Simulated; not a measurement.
A geometry of ScF3 away from equilibrium: step 3 of the relaxation of a relaxed ScF3 cell, doubled along one cell vector, shaken by Gaussian noise of σ = 0.08 Å a coordinate. Method: PBEsol (plane waves to 420 eV, PAW, scalar-relativistic). Γ-centred k-mesh 7×7×3 on the run's cell (coarser than for final values), Fermi–Dirac smearing 0.05 eV.

```xyz
8
Lattice="3.8128 -0.0062 0.0227 -1.9118 3.2912 -0.0203 0.0477 -0.0217 8.0119" Properties=species:S:1:pos:R:3:forces:R:3 pbc="T T T" free_energy=-9039.152 pressure_GPa=-0.3
F      0.0389    -0.0048     1.9899   -0.0118   -0.0035   -0.0782
F      0.0696    -0.0149     6.0011   -0.0210   -0.0071   -0.1811
F      0.0049     2.1982     0.0852   -0.0437   -0.0171    0.1477
F      0.0575     2.1696     4.0216   -0.0387   -0.0170    0.0716
F      1.9076     1.1011    -0.1036    0.0160    0.0290   -0.1794
F      1.9582     1.0735     3.9539    0.0578   -0.0225   -0.0767
Sc    -0.0495     0.0268    -0.0233    0.0620   -0.0183    0.1198
Sc     0.0826    -0.0611     3.9781   -0.0207    0.0565    0.1764
```

Positions in Å, forces in eV/Å, free energy of the cell in eV (comparable only within this code, potentials and settings). Largest force: 0.19 eV/Å, on F2, F5, Sc8 (atoms numbered as listed); the geometry lies 0.04 eV/atom above the end of its relaxation.

No spin polarisation in the result.

Of the parent cell (P6/mmm (No. 191)): The first start was generated by placing the elements on the sites of a structure type. A measured structure of ScF3 has the same space group, P6/mmm (No. 191); the sites were not compared with it.

The end of the path is a generated cell of ScF3: the first start was made by placing the elements on the sites of a structure type, and the end was not matched to a known phase here, so it may be hypothetical.
